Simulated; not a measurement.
**Na2BrCl: symmetry broken, then relaxed**

These are results of an electronic-structure code, DFT PBE, scalar-relativistic, plane waves, PAW, not measurements. Cutoff 420 eV, Γ-centred 6×6×6 k-points, Gaussian smearing of 0.05 eV. No spin polarisation. Energies are free energies at this smearing, counted from the undisturbed cell; pressure is positive in compression.

The starting cell (relaxed at this level; it needn't be the usual structure):

```
Na Br Cl
1.0
     2.07408    1.19747    6.78043
    -2.07408    1.19747    6.78043
     0.00000   -2.39495    6.78043
Na Br Cl
2 1 1
Direct
  0.25417 0.25417 0.25417
  0.74583 0.74583 0.74583
  0.50000 0.50000 0.50000
  0.00000 0.00000 0.00000
```

The atoms are displaced (Å, in the unstrained cell):

| atom | ux | uy | uz |
| --- | --- | --- | --- |
| Na1 | -0.013 | -0.009 | 0.030 |
| Na2 | 0.008 | 0.017 | 0.036 |
| Br3 | -0.014 | 0.007 | -0.039 |
| Cl4 | 0.019 | -0.015 | -0.027 |

Cell and atoms are then relaxed.

Does the relaxation return to the undisturbed structure?

Yes (up to a choice of domain or origin): same space group and volume, and an energy 0.0 meV/atom from it. The disturbance itself cost 1.5 meV/atom. The final space group reads R-3m (tolerance 0.05 Å) and the volume changes by 0.03 %.

Final structure:

```xyz
4
Lattice="2.0753 1.1985 6.7804 -2.0741 1.1980 6.7801 0.0001 -2.3944 6.7799" Properties=species:S:1:pos:R:3 pbc="T T T"
Na   -0.0004    0.0000    5.1696
Na    0.0014    0.0026   15.1729
Br    0.0001    0.0013   10.1693
Cl   -2.0732    1.1973    6.7790
```

The relaxation, step by step (energy from the first step; small jumps at an unchanged geometry come where the plane waves are selected anew for the new cell):

| step | ΔE (meV/atom) | largest force component (eV/Å) | pressure (GPa) |
| --- | --- | --- | --- |
| 1 | 0.0 | 0.102 | 0.04 |
| 2 | -0.9 | 0.053 | 0.01 |
| 3 | -1.5 | 0.007 | -0.01 |
| 4 | -1.5 | 0.007 | -0.01 |

Frames along the relaxation (Å, eV/Å):

```xyz
4
Lattice="2.074 1.197 6.780 -2.074 1.197 6.780 0.000 -2.395 6.780" Properties=species:S:1:pos:R:3:forces:R:3 pbc="T T T" step=1
Na   -0.013   -0.009    5.201    0.021    0.004   -0.061
Na    0.008    0.017   15.207   -0.014   -0.021   -0.083
Br   -0.014    0.007   10.131    0.021   -0.003    0.102
Cl    0.019   -0.015   -0.027   -0.028    0.020    0.042
4
Lattice="2.076 1.198 6.780 -2.075 1.197 6.780 0.000 -2.395 6.780" Properties=species:S:1:pos:R:3:forces:R:3 pbc="T T T" step=2
Na   -0.009   -0.005    5.192    0.014    0.002   -0.047
Na    0.005    0.012   15.193   -0.006   -0.014   -0.046
Br   -0.007    0.004   10.152    0.010   -0.002    0.040
Cl    0.012   -0.010   -0.026   -0.018    0.014    0.053
4
Lattice="2.075 1.199 6.780 -2.074 1.198 6.780 0.000 -2.394 6.780" Properties=species:S:1:pos:R:3:forces:R:3 pbc="T T T" step=3
Na    0.000    0.000    5.170    0.001    0.000    0.002
Na    0.001    0.003   15.173    0.000   -0.001   -0.007
Br    0.000    0.001   10.169    0.001    0.000    0.002
Cl    0.001   -0.001   -0.001   -0.001    0.001    0.002
4
Lattice="2.075 1.199 6.780 -2.074 1.198 6.780 0.000 -2.394 6.780" Properties=species:S:1:pos:R:3:forces:R:3 pbc="T T T" step=4
Na    0.000    0.000    5.170    0.001    0.000    0.002
Na    0.001    0.003   15.173    0.000   -0.001   -0.007
Br    0.000    0.001   10.169    0.001    0.000    0.002
Cl    0.001   -0.001   -0.001   -0.001    0.001    0.002
```

Cost: 3 runs of about 1.8 core-minutes in all, on Arm Neoverse V1 (shared hosts).